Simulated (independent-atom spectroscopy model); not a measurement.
**X-ray reflectivity of InP / Si**

Calculated: specular X-ray reflectivity by Parratt recursion with Névot-Croce roughness and Henke factors; no beam divergence or background; θ is the grazing angle of incidence, not 2θ. Photon energy 10000 eV; layers from the top.

| layer | density (g/cm³) | thickness (nm) | roughness of its top (nm) |
| --- | --- | --- | --- |
| InP | 4.33 | 5.79 | 0.99 |
| Si | 2.33 | substrate | 0.44 |

```csv
θ (°),log₁₀ R
0.1,-0.03
0.15,-0.05
0.2,-0.50
0.25,-0.90
0.3,-1.22
0.35,-1.53
0.4,-1.85
0.45,-2.19
0.5,-2.58
0.55,-3.05
0.6,-3.64
0.65,-4.35
0.7,-4.38
0.75,-4.09
0.8,-3.96
0.85,-3.96
0.9,-4.03
0.95,-4.16
1,-4.35
1.05,-4.60
1.1,-4.90
1.15,-5.26
1.2,-5.62
1.25,-5.80
1.3,-5.76
1.35,-5.69
1.4,-5.66
1.45,-5.69
1.5,-5.76
1.55,-5.86
1.6,-5.98
1.65,-6.12
1.7,-6.25
1.75,-6.38
1.8,-6.49
1.85,-6.59
1.9,-6.67
1.95,-6.76
2,-6.84
2.05,-6.93
```

The reflectivity stays below one half from 0.2° on. Away from its ends the grid shows 2 minima deeper than 0.02 in log₁₀ R, and log₁₀ R is -6.9 at 2.05°.
